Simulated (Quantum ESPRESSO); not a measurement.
## Calculated data, AlSi2SN3 (made-up cell, one site empty), MgAlZnS3Cl (made-up cell, one site empty)

Computed with Quantum ESPRESSO 7.5. Calculation on a made-up crystal cell, not a measurement, run twice, once with a planted mistake found by running each candidate: periodic Kohn-Sham density functional theory in plane waves with PseudoDojo standard norm-conserving scalar-relativistic pseudopotentials, each functional with its own files (v0.5 for PBE, v0.4.1 for LDA and PBEsol), no spin polarisation, no spin-orbit coupling, atoms not relaxed, stress positive in tension, energies less a fixed whole-eV offset for each atom's element; levels are Kohn-Sham levels at fractions of this cell's reciprocal vectors, counted from the reference band (half the neutral cell's valence electrons, rounded up) at Gamma; error bars cover cutoff and k-mesh only, not smearing or the files; each bar is the largest change over components, and at least 0.002 eV, 0.002 eV per angstrom or 0.02 GPa; a charged cell sits in a uniform background, with energy and stress on this program's zero of potential; energies are for the whole cell, and the offsets were chosen from early runs and are not element reference energies; a distance is the largest change of any value in units of its error bar (the energy's for the smearing term), a scale change is of lengths, and a coarse mesh keeps the half-step shift.

Common to all runs: lattice type zincblende/diamond; intended functional pbe; intended cutoff 1143 eV; intended fermi dirac smearing 0.025 eV; intended scf tolerance 1e-07 eV; intended electrons removed 0; healthy smearing term minus ts 0 eV; candidate k points along each vector 1; candidate functional lda; candidate electrons removed -1; intended k mesh 4 x 4 x 4, shifted by half a step; structure shown as intended, without the mistake.

(1) AlSi2SN3 (made-up cell, one site empty)

Intended structure:
```
cell vectors (Å)
   4.5436     0.0202    -0.0282
   0.0202     4.5065     0.0680
  -0.0282     0.0680     4.5426
atoms (fractions of the cell vectors)
Si -0.00182  0.01174 -0.00538
Al  0.00733  0.47930  0.48217
Si  0.50601  0.50186 -0.00930
N   0.24366  0.25589  0.24983
S   0.26333  0.73079  0.74253
N   0.74775  0.23843  0.77686
N   0.73278  0.74990  0.24534
```

* empty site: 3
* healthy free energy less offsets: 4.162 eV
* healthy scf iterations: 12
* healthy pressure: -3.58 GPa
* healthy stress xx: 7.39 GPa
* healthy stress yy: 4.73 GPa
* healthy stress zz: -1.38 GPa
* healthy stress yz: 0.96 GPa
* healthy stress xz: -15.29 GPa
* healthy stress xy: 13.14 GPa
* healthy reference band: 16
* faulty free energy less offsets: 4.322 eV
* faulty scf iterations: 4
* faulty smearing term minus ts: 0 eV
* faulty pressure: -1.64 GPa
* faulty stress xx: 5.74 GPa
* faulty stress yy: 2.67 GPa
* faulty stress zz: -3.51 GPa
* faulty stress yz: 0.48 GPa
* faulty stress xz: -15.7 GPa
* faulty stress xy: 12.98 GPa
* faulty reference band: 16
* candidate cutoff: 694 eV
* candidate smearing: 0.53 eV
* candidate scf tolerance: 1 eV
* candidate scale change: 1.56 percent
* candidate first exchanged site: 1
* candidate second exchanged site: 2
* fault kind: loose scf
* other mistakes compared: 7
* distance from healthy: 300.3 error bars
* distance from nearest other mistake: 410.5 error bars
* healthy error bar energy: 0.002 eV
* healthy error bar stress: 0.02 GPa
* healthy error bar force: 0.002142 eV/Å
* healthy error bar next band up: 0.002 eV

Atoms:
| atoms element | atom site | atom energy offset (eV) |
| --- | --- | --- |
| Si | 1 | -115 |
| Al | 2 | -64 |
| Si | 4 | -115 |
| N | 5 | -283 |
| S | 6 | -302 |
| N | 7 | -283 |
| N | 8 | -283 |

Healthy forces:
| site | x (eV/Å) | y (eV/Å) | z (eV/Å) |
| --- | --- | --- | --- |
| 1 | -3.461 | 2.327 | 4.285 |
| 2 | -5.094 | -2.716 | -2.799 |
| 4 | 6.548 | -6.408 | 7.645 |
| 5 | 0.232 | -0.478 | -3.388 |
| 6 | -0.777 | 6.715 | -3.759 |
| 7 | 0.962 | 1.488 | 0.463 |
| 8 | 1.59 | -0.929 | -2.448 |

Healthy levels:
| level k point | next band up (eV) |
| --- | --- |
| Gamma | 1.042 |
| (1/2,1/2,1/2) | 2.032 |
| (0.15,0,0) | 1.469 |
| (0,0.15,0) | 1.37 |
| (0,0,0.15) | 1.301 |

Faulty forces:
| site | x (eV/Å) | y (eV/Å) | z (eV/Å) |
| --- | --- | --- | --- |
| 1 | -3.434 | 2.305 | 4.125 |
| 2 | -5.065 | -2.71 | -2.838 |
| 4 | 6.566 | -6.385 | 7.624 |
| 5 | 0.103 | -0.458 | -3.314 |
| 6 | -0.88 | 6.767 | -3.787 |
| 7 | 1.099 | 1.613 | 0.649 |
| 8 | 1.61 | -1.132 | -2.459 |

Faulty levels:
| level k point | next band up (eV) |
| --- | --- |
| Gamma | 0.48 |
| (1/2,1/2,1/2) | 1.432 |
| (0.15,0,0) | 0.948 |
| (0,0.15,0) | 0.775 |
| (0,0,0.15) | 0.724 |

Candidate mistake: coarse kmesh, low cutoff, wide smearing, wrong functional, loose scf, wrong charge, cell scaled, atoms exchanged

(2) MgAlZnS3Cl (made-up cell, one site empty)

Intended structure:
```
cell vectors (Å)
   5.4164     0.0112    -0.0281
   0.0112     5.4504    -0.0004
  -0.0281    -0.0004     5.5006
atoms (fractions of the cell vectors)
Mg -0.00600 -0.00019  0.00417
Al  0.48898  0.00448  0.50828
Zn  0.49974  0.49404  0.00519
S   0.24629  0.24562  0.24827
S   0.24202  0.75433  0.75190
Cl  0.75253  0.25537  0.74933
S   0.74915  0.75740  0.24109
```

- empty site: 2
- healthy free energy less offsets: 3.989 eV
- healthy scf iterations: 9
- healthy pressure: -0.38 GPa
- healthy stress xx: -0.4 GPa
- healthy stress yy: 0.3 GPa
- healthy stress zz: 1.22 GPa
- healthy stress yz: -1.07 GPa
- healthy stress xz: -0.78 GPa
- healthy stress xy: 0.07 GPa
- healthy reference band: 29
- faulty free energy less offsets: 6.967 eV
- faulty scf iterations: 10
- faulty smearing term minus ts: 0 eV
- faulty pressure: 3.93 GPa
- faulty stress xx: -5.03 GPa
- faulty stress yy: -3.79 GPa
- faulty stress zz: -2.98 GPa
- faulty stress yz: -1.15 GPa
- faulty stress xz: -0.82 GPa
- faulty stress xy: 0.17 GPa
- faulty reference band: 29
- candidate cutoff: 582 eV
- candidate smearing: 0.48 eV
- candidate scf tolerance: 0.05 eV
- candidate scale change: 1.27 percent
- candidate first exchanged site: 3
- candidate second exchanged site: 5
- fault kind: coarse kmesh
- other mistakes compared: 7
- distance from healthy: 1489 error bars
- distance from nearest other mistake: 1041 error bars
- healthy error bar energy: 0.002 eV
- healthy error bar stress: 0.02 GPa
- healthy error bar force: 0.004245 eV/Å
- healthy error bar next band up: 0.002 eV

Atoms:
| atoms element | atom site | atom energy offset (eV) |
| --- | --- | --- |
| Mg | 1 | -1617 |
| Al | 3 | -64 |
| Zn | 4 | -5687 |
| S | 5 | -302 |
| S | 6 | -302 |
| Cl | 7 | -449 |
| S | 8 | -302 |

Healthy forces:
| site | x (eV/Å) | y (eV/Å) | z (eV/Å) |
| --- | --- | --- | --- |
| 1 | 0.54 | -0.259 | 0.094 |
| 3 | -0.607 | -1.162 | -1.196 |
| 4 | -0.849 | 0.967 | 0.756 |
| 5 | 1.08 | 0.518 | 0.996 |
| 6 | 1.204 | -0.004 | -1.048 |
| 7 | -0.321 | 0.074 | -1.046 |
| 8 | -1.047 | -0.135 | 1.443 |

Healthy levels:
| level k point | next band up (eV) |
| --- | --- |
| Gamma | 1.791 |
| (1/2,1/2,1/2) | 2.292 |
| (0.15,0,0) | 2.115 |
| (0,0.15,0) | 2.14 |
| (0,0,0.15) | 2.156 |

Faulty forces:
| site | x (eV/Å) | y (eV/Å) | z (eV/Å) |
| --- | --- | --- | --- |
| 1 | 0.609 | -0.363 | 0.193 |
| 3 | -0.746 | -1.258 | -1.303 |
| 4 | -0.894 | 1.032 | 0.878 |
| 5 | 1.326 | 0.19 | 1.035 |
| 6 | 1.43 | 0.36 | -1.009 |
| 7 | -0.4 | -0.129 | -1.066 |
| 8 | -1.325 | 0.168 | 1.274 |

Faulty levels:
| level k point | next band up (eV) |
| --- | --- |
| Gamma | 1.583 |
| (1/2,1/2,1/2) | 2.077 |
| (0.15,0,0) | 1.917 |
| (0,0.15,0) | 1.942 |
| (0,0,0.15) | 1.958 |

Candidate mistake: coarse kmesh, low cutoff, wide smearing, wrong functional, loose scf, wrong charge, cell scaled, atoms exchanged

(3) MgAlZnS3Cl (made-up cell, one site empty)

Structure as in entry 2.

- empty site: 2
- healthy free energy less offsets: 3.989 eV
- healthy scf iterations: 9
- healthy pressure: -0.38 GPa
- healthy stress xx: -0.4 GPa
- healthy stress yy: 0.3 GPa
- healthy stress zz: 1.22 GPa
- healthy stress yz: -1.07 GPa
- healthy stress xz: -0.78 GPa
- healthy stress xy: 0.07 GPa
- healthy reference band: 29
- faulty free energy less offsets: 3.881 eV
- faulty scf iterations: 10
- faulty smearing term minus ts: -0.478 eV
- faulty pressure: 0.06 GPa
- faulty stress xx: -0.69 GPa
- faulty stress yy: -0.15 GPa
- faulty stress zz: 0.68 GPa
- faulty stress yz: -1.1 GPa
- faulty stress xz: -0.69 GPa
- faulty stress xy: -0.06 GPa
- faulty reference band: 29
- candidate cutoff: 582 eV
- candidate smearing: 0.48 eV
- candidate scf tolerance: 0.05 eV
- candidate scale change: 1.27 percent
- candidate first exchanged site: 3
- candidate second exchanged site: 5
- fault kind: wide smearing
- other mistakes compared: 7
- distance from healthy: 239.1 error bars
- distance from nearest other mistake: 239.1 error bars
- healthy error bar energy: 0.002 eV
- healthy error bar stress: 0.02 GPa
- healthy error bar force: 0.004245 eV/Å
- healthy error bar next band up: 0.002 eV

Atoms:
| atoms element | atom site | atom energy offset (eV) |
| --- | --- | --- |
| Mg | 1 | -1617 |
| Al | 3 | -64 |
| Zn | 4 | -5687 |
| S | 5 | -302 |
| S | 6 | -302 |
| Cl | 7 | -449 |
| S | 8 | -302 |

Healthy forces:
| site | x (eV/Å) | y (eV/Å) | z (eV/Å) |
| --- | --- | --- | --- |
| 1 | 0.54 | -0.259 | 0.094 |
| 3 | -0.607 | -1.162 | -1.196 |
| 4 | -0.849 | 0.967 | 0.756 |
| 5 | 1.08 | 0.518 | 0.996 |
| 6 | 1.204 | -0.004 | -1.048 |
| 7 | -0.321 | 0.074 | -1.046 |
| 8 | -1.047 | -0.135 | 1.443 |

Healthy levels:
| level k point | next band up (eV) |
| --- | --- |
| Gamma | 1.791 |
| (1/2,1/2,1/2) | 2.292 |
| (0.15,0,0) | 2.115 |
| (0,0.15,0) | 2.14 |
| (0,0,0.15) | 2.156 |

Faulty forces:
| site | x (eV/Å) | y (eV/Å) | z (eV/Å) |
| --- | --- | --- | --- |
| 1 | 0.504 | -0.21 | 0.045 |
| 3 | -0.55 | -1.097 | -1.123 |
| 4 | -0.799 | 0.916 | 0.707 |
| 5 | 1.028 | 0.505 | 0.945 |
| 6 | 1.145 | -0.049 | -0.989 |
| 7 | -0.259 | 0.109 | -0.974 |
| 8 | -1.068 | -0.174 | 1.388 |

Faulty levels:
| level k point | next band up (eV) |
| --- | --- |
| Gamma | 1.856 |
| (1/2,1/2,1/2) | 2.367 |
| (0.15,0,0) | 2.18 |
| (0,0.15,0) | 2.205 |
| (0,0,0.15) | 2.221 |

Candidate mistake: coarse kmesh, low cutoff, wide smearing, wrong functional, loose scf, wrong charge, cell scaled, atoms exchanged

(4) MgAlZnS3Cl (made-up cell, one site empty)

Structure as in entry 2.

* empty site: 2
* healthy free energy less offsets: 3.989 eV
* healthy scf iterations: 9
* healthy pressure: -0.38 GPa
* healthy stress xx: -0.4 GPa
* healthy stress yy: 0.3 GPa
* healthy stress zz: 1.22 GPa
* healthy stress yz: -1.07 GPa
* healthy stress xz: -0.78 GPa
* healthy stress xy: 0.07 GPa
* healthy reference band: 29
* faulty free energy less offsets: 4.884 eV
* faulty scf iterations: 9
* faulty smearing term minus ts: 0 eV
* faulty pressure: -4.18 GPa
* faulty stress xx: 3.39 GPa
* faulty stress yy: 4.16 GPa
* faulty stress zz: 4.99 GPa
* faulty stress yz: -1.06 GPa
* faulty stress xz: -0.79 GPa
* faulty stress xy: 0.13 GPa
* faulty reference band: 29
* candidate cutoff: 582 eV
* candidate smearing: 0.48 eV
* candidate scf tolerance: 0.05 eV
* candidate scale change: 1.27 percent
* candidate first exchanged site: 3
* candidate second exchanged site: 5
* fault kind: wrong functional
* other mistakes compared: 7
* distance from healthy: 447.7 error bars
* distance from nearest other mistake: 421.4 error bars
* healthy error bar energy: 0.002 eV
* healthy error bar stress: 0.02 GPa
* healthy error bar force: 0.004245 eV/Å
* healthy error bar next band up: 0.002 eV

Atoms:
| atoms element | atom site | atom energy offset (eV) |
| --- | --- | --- |
| Mg | 1 | -1617 |
| Al | 3 | -64 |
| Zn | 4 | -5687 |
| S | 5 | -302 |
| S | 6 | -302 |
| Cl | 7 | -449 |
| S | 8 | -302 |

Healthy forces:
| site | x (eV/Å) | y (eV/Å) | z (eV/Å) |
| --- | --- | --- | --- |
| 1 | 0.54 | -0.259 | 0.094 |
| 3 | -0.607 | -1.162 | -1.196 |
| 4 | -0.849 | 0.967 | 0.756 |
| 5 | 1.08 | 0.518 | 0.996 |
| 6 | 1.204 | -0.004 | -1.048 |
| 7 | -0.321 | 0.074 | -1.046 |
| 8 | -1.047 | -0.135 | 1.443 |

Healthy levels:
| level k point | next band up (eV) |
| --- | --- |
| Gamma | 1.791 |
| (1/2,1/2,1/2) | 2.292 |
| (0.15,0,0) | 2.115 |
| (0,0.15,0) | 2.14 |
| (0,0,0.15) | 2.156 |

Faulty forces:
| site | x (eV/Å) | y (eV/Å) | z (eV/Å) |
| --- | --- | --- | --- |
| 1 | 0.511 | -0.25 | 0.095 |
| 3 | -0.604 | -1.118 | -1.158 |
| 4 | -0.812 | 0.943 | 0.737 |
| 5 | 1.204 | 0.532 | 0.817 |
| 6 | 1.305 | -0.021 | -0.887 |
| 7 | -0.468 | 0.095 | -0.836 |
| 8 | -1.135 | -0.18 | 1.232 |

Faulty levels:
| level k point | next band up (eV) |
| --- | --- |
| Gamma | 1.562 |
| (1/2,1/2,1/2) | 2.089 |
| (0.15,0,0) | 1.91 |
| (0,0.15,0) | 1.934 |
| (0,0,0.15) | 1.949 |

Candidate mistake: coarse kmesh, low cutoff, wide smearing, wrong functional, loose scf, wrong charge, cell scaled, atoms exchanged
